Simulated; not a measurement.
## AlB2-type CmMg2

Computed with an electronic-structure code (plane waves, PAW, 420 eV cutoff): PBEsol, scalar-relativistic, collinear spin, Γ-centred 8×8×10 mesh, 0.05 eV Gaussian smearing; PAW files: the program's generated set soft_2.

```xyz
3
Lattice="5.2203 0.0000 0.0000 -2.6101 4.5209 0.0000 0.0000 0.0000 3.1895" Properties=species:S:1:pos:R:3 pbc="T T T"
Cm    0.0000    0.0000    0.0000
Mg    0.0000    3.0139    1.5947
Mg    2.6101    1.5070    1.5947
```

The cell came from substitution into a structure type; no database entry of this phase was matched, which doesn't show that none exists.

Magnetic state: ferromagnetic, site spin moments Cm 6.82 μB.

Path: Γ–M–K–Γ–A–L–H–A | L–M | H–K, with Γ = (0.000, 0.000, 0.000), M = (0.500, 0.000, 0.000), K = (0.333, 0.333, 0.000), A = (0.000, 0.000, 0.500), L = (0.500, 0.000, 0.500), H = (0.333, 0.333, 0.500) in reciprocal vectors of the calculation's cell.

Is it a metal or an insulator, and if it has a gap, where are the band edges on this path?

A metal: bands cross the Fermi level.

Bands as a text map, energy in eV from the Fermi level (dashes), each leg drawn with the same width, + spin up, o spin down, # both:
```
  3.71 |    +             o        ##o#oo       +++ oo +o# o#  +   +    +  
  3.43 |   o                      o+++  +#o      + +  oo++   ++o+   ++o    
  3.14 |ooo               +oooo       +++o     ++  ++++++    oo      o++   
  2.86 |  o#               oo    o+       o++++      #    ++ ooo       o   
  2.57 |++# o            oo#++ oo       o++oo       + o   oo+  o     +     
  2.29 | o+# o         oo o+# #o +     o +   oo     o       o+o+o   o +    
  2.00 |o + # oooooooooo #+  o  #    oo   +    o     + oo    ++  oo    oooo
  1.71 |     #ooooo     #  ++  + o ooo  +  +++ ooooo+ + oo+++o+  ooo+ o    
  1.43 |++ +  +      +++  +  ++oo     o+  oooo#o o+ o  #  ooo +++  + o + #+
  1.14 |oooo#oo#######o#ooooooo +ooo###oooooooo###o#oooo##ooooooo##oo   + o
  0.86 |ooooo#ooo##ooooo##ooooooooo#o##oooooooo##oo##ooo#ooo#ooo#oooooo#ooo
  0.57 |   ooo###       oooo    #+ooooo#ooooo##oo##oo#o#ooooo#ooo###oo#o#  
  0.29 |ooooooooooooooooooooooooo#+ooooo#o###   oooooo#ooo##o oooooo  ooooo
  0.00 |o------++#o------o---ooo--ooooo-+#---ooo---oo##ooo--#o--+++-##---+-
 -0.29 | oo   #oo +++++++ ooo  + ##   o#oo#########++  #  ##  ##ooo#+     +
 -0.57 |   oo#           +      #  + ++ oooo ooo+  #  o + oooo+      o     
 -0.86 | ooo#             +oo #o    +++    oo ++     o +++o  + +o    +     
 -1.14 |#o++ oo           o+o# +   #   +++o++#o     # +   +#+    o         
 -1.43 |++++   oo        o ++++          o++++ o    o#    ++    + o   o    
 -1.71 |  # ++   o        +o        +   o+    ++oo o++   +  o         +    
 -2.00 |   o  +++ o      + +        o#+o+       +oo+  o #o  +    ++oo  o   
 -2.29 |   +     + o    o #           o#oo    ooo++ooo##           ++o +   
 -2.57 |    #     + o   +o          oo+ ++oooo++++ +++ +ooooo#       +  o  
 -2.86 |+++++++++++++++#+++++++++++++++++++++++++++++++++++++#++++++++#++++
 -3.14 |+++++#+++++++##+#++++++++++#++++++++++++++++++++++++++#++++++++#+##
 -3.43 |     +o      +o#+           +++++++++++++++++++++++++ +o   +   +#oo
 -3.71 |      +ooooo##+            +                           #ooo      ++
 -4.00 |       +++## ++o          o                            +#++       +
        Γ      M      K      Γ      A      L      H      AL       MH      K
```

It took about 2.1 core-minutes on a shared host.

Without a U the 5f levels of Cm lie too near the Fermi level, so their share of the states there, and what hangs on it, is overstated. Scalar-relativistic only: spin–orbit splittings of the heavy atoms' levels are missing. The run wasn't fully tested for a lower electronic state. Site moments are of spin, integrated over atomic spheres. No antiparallel order was tried.
